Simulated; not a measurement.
Here is the system:

SiO2:
```
SiO2
1.0
    2.44940    -4.40154     0.00000
    2.44940     4.40154     0.00000
    0.00000     0.00000     8.13527
Si O
4 8
Cartesian
  2.92380   1.44197   0.51089
  1.97500  -1.44197   4.57853
  2.92380  -1.44197   7.62437
  1.97500   1.44197   3.55674
  1.70740   1.93227   7.71329
  3.19141  -1.93227   3.64565
  1.70740  -1.93227   0.42198
  3.19141   1.93227   4.48961
  2.44940  -1.35632   6.10145
  2.44940   1.35632   2.03382
  1.48134   0.00000   4.06763
  3.41747   0.00000   0.00000
```

This is the LDA-relaxed structure.

All from LDA (plane waves, PAW), unless another level is named. Give the highest zone-centre frequency (without LO–TO term).

1255 cm^-1.

Predict the bulk modulus (Birch–Murnaghan fit).

15.7 GPa.

Space group C222_1. The first step of the workflow began from a Materials Project structure, measured or hypothetical; the Crystallography Open Database files this formula in space group No. 20, but the cells were not matched. It is not the phase usual at ambient conditions (space group No. 92, 152, 154). The LDA relaxation kept the symmetry of its start; phonons on a q-mesh show weakly imaginary modes.

Potentials: the later of the program's two PAW sets.
